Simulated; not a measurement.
Relaxed SiS₂ (space group I-42d):

```
SiS2
1.0
   -2.75119     2.75119     4.30181
    2.75119    -2.75119     4.30181
    2.75119     2.75119    -4.30181
Si S
2 4
Cartesian
  0.00000   2.75119   2.15091
  0.00000   0.00000   0.00000
  1.37559   1.23909  -1.07545
  1.23909   4.12678   1.07545
  1.37559   1.51210   3.22636
  1.51210  -1.37559   5.37727
```

Level of theory: PBEsol (plane waves to 420 eV, PAW, scalar-relativistic). k mesh 7×7×7 (Γ-centred), Fermi-Dirac smearing 0.05 eV. SiS2 was relaxed with its symmetry unable to fall. This is one of several known forms of SiS2; the measured ambient cells at hand have space group No. 72.

One atom of the cell was then moved (with its periodic images), all else fixed, and the forces (eV/Å) came out as:

```csv
atom,Fx,Fy,Fz
Si1,-0.640,0.679,0.364
Si2,0.111,0.276,-0.054
S3,0.865,-1.185,-0.450
S4,0.018,0.093,-0.057
S5,-0.158,0.045,0.009
S6,-0.196,0.091,0.188
```

Question: Which atom was moved, and by which vector (Å)?

Answer: S3, by (-0.11, 0.11, 0.00), 0.15 Å in all.

(For displaced atoms, the force is minus the slope of the energy, and its curvature is a force constant, which sets phonon frequencies.)
